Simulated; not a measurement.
How far is this Hf2O from the hull?

Method: DFT PBE, scalar-relativistic, plane waves, PAW. All cells share a 420 eV cutoff and Γ-centred k meshes spaced about 0.3 Å⁻¹ or finer (0.25 for metals, 2π included). No spin polarisation.

Energies over the elements count from the elements' standard structures at the same level (O₂ as a molecule), with no fitted energy shifts.

All energies are static (0 K, no zero-point motion). For metals, differences of a few meV/atom aren't resolved. These runs have no spin–orbit coupling, which can matter for Hf.

The competitors are the elements and 1 reference phase of this chemical system (from databases or known types: HfO2), relaxed at the same level; other known phases may be missing.

The candidate was reached from: a cell proposed by chemical analogy.

```
Hf O
1.0
     5.59925    0.00000    0.00000
    -2.79963    4.84910    0.00000
     0.00000    0.00000    5.15561
Hf O
6 3
Direct
  0.66623 0.00000 0.75631
  0.66623 0.66623 0.24369
  0.00000 0.66623 0.75631
  0.33377 0.00000 0.24369
  0.33377 0.33377 0.75631
  0.00000 0.33377 0.24369
  0.00000 0.00000 0.00000
  0.33333 0.66667 0.50000
  0.66667 0.33333 0.50000
```

Task: Is it stable, and against what?

Result: Not stable. Its formation energy is -1.718 eV/atom. The lowest competing mixture at this composition is this:

| phase | space group | source | share of atoms | ΔE_f (eV/atom) |
| --- | --- | --- | --- | --- |
| Hf | - | element | 0.5000 | -0.0012 |
| HfO2 | P2_1/c (No. 14) | Materials Project | 0.5000 | -3.461 |

The lowest database cell of Hf (-0.0012) lies slightly below the reference, hence the non-zero entry.

The mixture lies at -1.731 eV/atom, and the candidate lies 13 meV/atom above it. The candidate matches no cell in the subsets of the Crystallography Open Database and the Materials Project at hand. Such a margin is small enough for a metastable phase. Phonons aren't part of this comparison.
